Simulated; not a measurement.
SrScO$_{2}$F:
```
CELL_PARAMETERS angstrom
      4.09252     0.00000     0.00000
      0.00000     4.09252     0.00000
      0.00000     0.00000     4.02626
ATOMIC_POSITIONS crystal
  Sr 0.50000 0.50000 0.50000
  Sc 0.00000 0.00000 0.00000
  O  0.50000 0.00000 0.00000
  O  0.00000 0.50000 0.00000
  F  0.00000 0.00000 0.50000
```

x, y and z are the axes in which the lattice vectors are written.

Question: Give the high-frequency dielectric tensor and the Born effective charge tensors of the independent atoms from DFPT, PBEsol in a plane-wave PAW code.

Answer: 
ε∞:
```
4.13  0.00  0.00
0.00  4.13  0.00
0.00  0.00  3.60
```
Z* of atom 1 (Sr), rows: field, columns: displacement, in e:
```
2.39  0.00  0.00
0.00  2.39  0.00
0.00  0.00  2.88
```
Z* of atom 2 (Sc), rows: field, columns: displacement, in e:
```
4.68  0.00  0.00
0.00  4.68  0.00
0.00  0.00  2.99
```
Z* of atom 3 (O), rows: field, columns: displacement, in e:
```
-3.96   0.00   0.00
 0.00  -2.00   0.00
 0.00   0.00  -1.79
```
Z* of atom 5 (F), rows: field, columns: displacement, in e:
```
-1.10   0.00   0.00
 0.00  -1.10   0.00
 0.00   0.00  -2.30
```

Space group P4/mmm. The start of the workflow was typed in or built on a structure type; neither database checked (COD, Materials Project) lists it. Its standing as an ambient phase is unchecked. The cell was relaxed with PBEsol under the symmetry of its start. At this level the phase is dynamically unstable (imaginary phonons). The run is not spin-polarised. The volume moved by -17 % from the start of the relaxation. Spin–orbit coupling is left out wherever it is not named.

Potentials: the earlier of the program's two PAW sets. The files were generated under PBE; for other functionals the program regenerates the frozen cores, and for LDA and PBEsol the local potential too.
